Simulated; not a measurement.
A starting guess for ZnCu:

```
CELL_PARAMETERS angstrom
      2.94500     0.00000     0.00000
      0.00000     2.94500     0.00000
      0.00000     0.00000     2.94500
ATOMIC_POSITIONS crystal
  Cu 0.00000 0.00000 0.00000
  Zn 0.50000 0.50000 0.50000
```

Q: What pressure does plane-wave PAW r²SCAN find here?

A: -3.5 GPa.

Q: Cell and atoms are relaxed under the start's symmetry. What changes?

A: The volume shrinks by 2.7 % and the energy changes by -4 meV/atom; space group Pm-3m. Structure at the end of this first relaxation, on a coarse k-mesh:
```
CELL_PARAMETERS angstrom
      2.91799     0.00000     0.00000
      0.00000     2.91799     0.00000
      0.00000     0.00000     2.91799
ATOMIC_POSITIONS crystal
  Cu 0.00000 0.00000 0.00000
  Zn 0.50000 0.50000 0.50000
```

The cell was relaxed with r²SCAN under the symmetry of its start. No spin polarisation was allowed.

Potentials: the later of the program's two PAW sets.
